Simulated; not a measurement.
This run works on a generated trial structure, not on a known crystal.

Input and command of a plane-wave DFT calculation:

```yaml
crystal:
  lattice:
    - [3.74354348, 0.0, 0.0]
    - [-1.87177174, 3.24200376, 0.0]
    - [0.0, 0.0, 5.77262448]
  atoms:
    - { symbol: Lu, position: [0.33333333, 0.66666667, 0.88300081] }
    - { symbol: Lu, position: [0.66666667, 0.33333333, 0.11699919] }
    - { symbol: Au, position: [0.0, 0.0, 0.5] }
basis:
  ecutwfc: 420
kpoints:
  mp_grid: { grid: [6, 6, 4] }
hamiltonian:
  xc: pbe
scf:
  occupations: { method: gaussian, width: 0.1 }
  lower_state_search: "off"
output:
  forces: true
  stress: true
  eigenvalues: true
relax:
  adjacent_minimum: "off"
  f_tol: 0.04
  max_steps: 70
  cell: { stress_tol: 0.4 }
```

```bash
dft run input.yaml --threads 1 --pin off --max-ram 2560MiB --backend cpu --events-out ev --progress --plain --runs-dir out
```

Processor: Intel(R) Xeon(R) Processor @ 2.50GHz (Skylake/Cascade Lake), 1 thread, on a host shared with other jobs.

Question: Estimate time, memory and problem size.

Answer: About 2.4 min, peak memory 0.43 GiB. It solves 42 bands at 24 k points (after reduction by symmetry) with about 1559 plane waves (on the last cell), in 98 SCF iterations over 11 ionic steps.
